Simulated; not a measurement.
Notes on Ca$_{8}$CS$_{7}$

```yaml
crystal:
  lattice:
    - [0.00000, 5.72061, 5.72061]
    - [5.72061, 0.00000, 5.72061]
    - [5.72061, 5.72061, 0.00000]
  atoms:
    - { symbol: Ca, position: [0.00000, 0.00000, 0.00000] }
    - { symbol: Ca, position: [0.00000, 0.00000, 0.50000] }
    - { symbol: Ca, position: [0.00000, 0.50000, 0.00000] }
    - { symbol: Ca, position: [0.00000, 0.50000, 0.50000] }
    - { symbol: Ca, position: [0.50000, 0.00000, 0.00000] }
    - { symbol: Ca, position: [0.50000, 0.00000, 0.50000] }
    - { symbol: Ca, position: [0.50000, 0.50000, 0.00000] }
    - { symbol: Ca, position: [0.50000, 0.50000, 0.50000] }
    - { symbol: S, position: [0.25000, 0.25000, 0.25000] }
    - { symbol: S, position: [0.25000, 0.25000, 0.75000] }
    - { symbol: S, position: [0.25000, 0.75000, 0.25000] }
    - { symbol: S, position: [0.25000, 0.75000, 0.75000] }
    - { symbol: S, position: [0.75000, 0.25000, 0.25000] }
    - { symbol: S, position: [0.75000, 0.25000, 0.75000] }
    - { symbol: S, position: [0.75000, 0.75000, 0.25000] }
    - { symbol: C, position: [0.75000, 0.75000, 0.75000] }
```

Method: r2SCAN, collinear spin; PAW, plane waves to 500 eV, 4×4×4 Γ-centred mesh, fermi-dirac occupations (width 0.0593 eV), atoms fixed.

Magnetic state (reached from a saved solution, and it need not be the lowest): C16 up.

**Question.** What do density and ELF say about some of the short contacts?

**Answer.** Ca–S at 2.86 Å: least valence density 0.17 e/Å³ and ELF 0.09 there, a closed-shell (ionic or weak) contact. Ca–C at 2.86 Å: least valence density 0.11 e/Å³ and ELF 0.07 there, a closed-shell (ionic or weak) contact. Both are smooth PAW fields, read partly inside the augmentation spheres.

**Question.** What does the stress say?

**Answer.** The pressure is -1.9 GPa (compression positive), so with the atoms held at these fractions the cell would first shrink.

**Question.** Give the spin moments.

**Answer.** C16 +1.36 μB of spin moment in small spheres round the atoms, which read low; net size 2.00 μB a cell.

**Question.** What is the band gap?

**Answer.** The gap is 0.28 eV, indirect or between spins (the least direct gap found is 0.54 eV). A semilocal functional usually gives too small a gap.

Origin: a cell with a point defect, so it need not be a known compound. Caveats: the state breaks the symmetry of the cell.

Cost: the run behind this (16 atoms in its input) took 6.9 min of wall time on 2 threads (processor not recorded). The program was a development build.
